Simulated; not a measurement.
Input for the program (plane-wave DFT, PAW):

```yaml
crystal:
  lattice:
    - [-3.04, 3.04, 3.04]
    - [3.04, -3.04, 3.04]
    - [3.04, 3.04, -3.04]
  atoms:
    - { symbol: Sb, position: [0.0, 0.5, 0.5] }
    - { symbol: Sb, position: [0.5, 0.0, 0.5] }
    - { symbol: Sb, position: [0.5, 0.5, 0.0] }
    - { symbol: Au, position: [0.0, 0.0, 0.0] }
basis:
  ecutwfc: 420
kpoints:
  mp_grid: { grid: [10, 10, 10] }
hamiltonian:
  xc: pbesol
scf:
  occupations: { method: gaussian, width: 0.1 }
output:
  forces: true
  stress: true
  eigenvalues: true
  populations: true
```

Run as
```bash
dft run input.yaml --threads 1 --pin off --max-ram 2560MiB --backend cpu --events-out ev --progress --plain --runs-dir out
```

Level of theory: DFT PBEsol, scalar-relativistic, plane waves, PAW.

Part of what the program printed, abridged (iterations and final results):

```
SCF iter   1: F=—  HF=-32230.978017 eV  |F-HF|=—  |Δ(HF+E_count)|=         —  Δρ=3.77e-3  dr2=1.86e-2  ethr=1.77e-3  ⟨swp⟩=7.6  Hψ=7773  notcnv=0  defer=13
SCF iter   2: F=—  HF=-32230.973034 eV  |F-HF|=—  |Δ(HF+E_count)|=   4.98e-3  Δρ=1.48e-3  dr2=3.39e-3  ethr=2.90e-5  ⟨swp⟩=2.8  Hψ=3801  notcnv=0  defer=16
SCF iter   3: F=—  HF=-32230.972108 eV  |F-HF|=—  |Δ(HF+E_count)|=   9.26e-4  Δρ=6.10e-4  dr2=7.83e-4  ethr=5.30e-6  ⟨swp⟩=2.0  Hψ=3086  notcnv=0  defer=16
SCF iter   4: F=—  HF=-32230.971955 eV  |F-HF|=—  |Δ(HF+E_count)|=   1.53e-4  Δρ=1.96e-4  dr2=8.60e-5  ethr=1.22e-6  ⟨swp⟩=2.1  Hψ=2292  notcnv=0  defer=16
SCF iter   5: F=—  HF=-32230.971948 eV  |F-HF|=—  |Δ(HF+E_count)|=   6.43e-6  Δρ=6.63e-5  dr2=4.81e-6  ethr=1.34e-7  ⟨swp⟩=2.0  Hψ=2376  notcnv=0  defer=16
SCF iter   6: F=—  HF=-32230.971951 eV  |F-HF|=—  |Δ(HF+E_count)|=   2.67e-6  Δρ=1.45e-5  dr2=3.28e-7  ethr=7.51e-9  ⟨swp⟩=2.0  Hψ=3269  notcnv=0  defer=16
SCF iter   7: F=-32230.971951 eV  HF=-32230.971951 eV  |F-HF|=1.21e-8  |Δ(HF+E_count)|=   1.85e-7  Δρ=4.28e-6  dr2=2.29e-8  ethr=1.56e-10  ⟨swp⟩=9.8  Hψ=7728  notcnv=0
SCF 1 converged in 7 iterations: F = -32230.971951 eV  dr2 = 2.29e-8
SCF converged after 7 iterations
Free energy (F): -32230.971951 eV
Harris-Foulkes:  -32230.971951 eV  (|F-HF|=1.21e-8)
Internal energy: -32230.960687 eV  (E = F + TS)
E sigma→0 (E₀):  -32230.966319 eV
Entropy (-TS):   -0.011264 eV (-2.816 meV/atom)
Fermi energy:    10.499126 eV
--- Per-component energies (eV) ---
  E_band       = -864.394182
  E_kinetic    = 1221.890965
  E_local      = -7149.618617  (includes V_loc(G=0)·N_el)
  E_nonlocal   = 1168.717707
  E_hartree    = 3150.839839
  E_xc         = -636.662695
  E_vxc        = -561.314489  (∫ρ·V_xc dr)
  E_paw        = -23064.337483  (= ΣΔE_a)
  E_vpaw       = -1845.747773  (= ΣTr[D̂ρ^β])
  E_aug_tail   = 0.001381  (compensation charges beyond the density's cutoff)
  E_ewald      = -6923.096834
  E_core_change = 1.305050  (= ΣΔE_core)
  E_smearing   = -0.011264  (= −TS)
--- Forces (eV/Å), atoms counted from 1 ---
  atom   1  Sb     0.00000000     0.00000000     0.00000000
  atom   2  Sb     0.00000000     0.00000000     0.00000000
  atom   3  Sb     0.00000000     0.00000000     0.00000000
  atom   4  Au     0.00000000     0.00000000     0.00000000
--- Stress (GPa, compression-positive) ---
       -6.416441       0.000000       0.000000
        0.000000      -6.416441       0.000000
        0.000000       0.000000      -6.416441
  P = ⅓ Tr σ = -6.4164 GPa (-64.164 kbar)
--- Band table (eV; the first three rows and the last of 47) ---
  k-point 0: bands = ["-94.8284", "-46.2047", "-46.2047", "-46.2047", "-18.5552", "-18.5552", "-18.4691", "-18.4691", "-18.4691", "-18.4557", "-18.4030", "-18.4030", "-18.4030", "-18.3798", "-18.3798", "-18.3798", "-18.3498", "-18.3498", "-18.2960", "-1.3615", "3.1137", "3.1137", "6.6950", "6.6950", "6.6950", "7.0169", "7.0169", "7.0169", "7.2701", "7.2701", "9.1208", "9.1208", "9.1208", "9.4375", "14.2954", "14.2954", "14.2954", "15.4996", "15.4996"]
  k-point 1: bands = ["-94.8284", "-46.2047", "-46.2047", "-46.2047", "-18.5536", "-18.5494", "-18.4680", "-18.4679", "-18.4669", "-18.4540", "-18.4033", "-18.4033", "-18.4033", "-18.3817", "-18.3807", "-18.3806", "-18.3529", "-18.3510", "-18.3010", "-1.2903", "2.9132", "3.0707", "6.5122", "6.5550", "6.7061", "6.9655", "7.0369", "7.1910", "7.2741", "7.5569", "8.3501", "9.0569", "9.4736", "10.3659", "14.4142", "14.4432", "14.4570", "14.9902", "15.1627"]
  k-point 2: bands = ["-94.8284", "-46.2047", "-46.2047", "-46.2047", "-18.5492", "-18.5326", "-18.4648", "-18.4644", "-18.4605", "-18.4486", "-18.4044", "-18.4043", "-18.4041", "-18.3872", "-18.3830", "-18.3828", "-18.3617", "-18.3560", "-18.3137", "-1.0798", "2.4111", "2.9676", "6.2537", "6.3901", "6.6107", "6.7377", "6.8175", "7.4260", "7.7056", "7.7444", "8.3411", "8.8942", "10.2779", "11.4306", "13.9122", "13.9306", "14.7463", "14.8821", "15.5641"]
  k-point 46: bands = ["-94.8284", "-46.2047", "-46.2047", "-46.2047", "-18.5890", "-18.4845", "-18.4845", "-18.4653", "-18.4653", "-18.4653", "-18.4086", "-18.4086", "-18.4086", "-18.3771", "-18.3771", "-18.3771", "-18.3651", "-18.3202", "-18.3202", "0.4689", "0.4689", "3.5063", "5.5782", "5.5782", "5.5782", "6.8364", "6.8364", "6.8364", "7.0888", "7.0888", "10.4199", "10.4199", "10.4199", "10.5321", "16.4428", "16.4428", "16.4428", "16.9728", "16.9728"]
--- Löwdin populations: 4 sites ---
  site symbol q [e]
     0     Sb     15.0202
     1     Sb     15.0202
     2     Sb     15.0202
     3     Au     18.7068
  spilling = 0.003633 (of n_electrons = 64.000000)
```

The run converged.

Time: 17 s on 1 thread of Arm Neoverse V1 (shared host), peak memory 0.43 GiB.

Spin–orbit coupling is left out, which can shift energies with elements as heavy as these.